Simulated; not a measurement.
Mg$_{2}$BeN$_{2}$ in space group I4/mmm (No. 139; Mg on 4e, Be on 2a, N on 4e), plane-wave PAW r²SCAN, all energies at zero smearing, with the estimated change up to a 700 eV cutoff added, with one set of potentials and settings (totals compare only within such a set). Cell of 5 atoms (2 Mg, 1 Be, 2 N): -4720.405 eV.

```csv
element,reference phase,E (eV/atom)
Mg,"P6_3/mmc, 2 atoms in the cell",-1926.4080
Be,"P6_3/mmc, 2 atoms in the cell",-93.3361
N,"Pa-3, 8 atoms in the cell",-384.8341
```

Formation energy per atom, worked out: (-4720.405 − 2×(-1926.4080) − 1×(-93.3361) − 2×(-384.8341))/5 = -0.917 eV/atom (-88 kJ per mol of atoms), at 0 K, without zero-point energy or fitted corrections.

The start of the workflow was typed in or built on a structure type; neither database checked (COD, Materials Project) lists it. Its standing as an ambient phase is unchecked. Symmetry was held in the r²SCAN relaxation; its stability against distortions is not shown here. The references are the lowest solids computed at this level, not always the standard phases (solids in place of the gases).

Potentials: the earlier of the program's two PAW sets. The files were generated under PBE; for other functionals the program regenerates the frozen cores, and for LDA and PBEsol the local potential too.
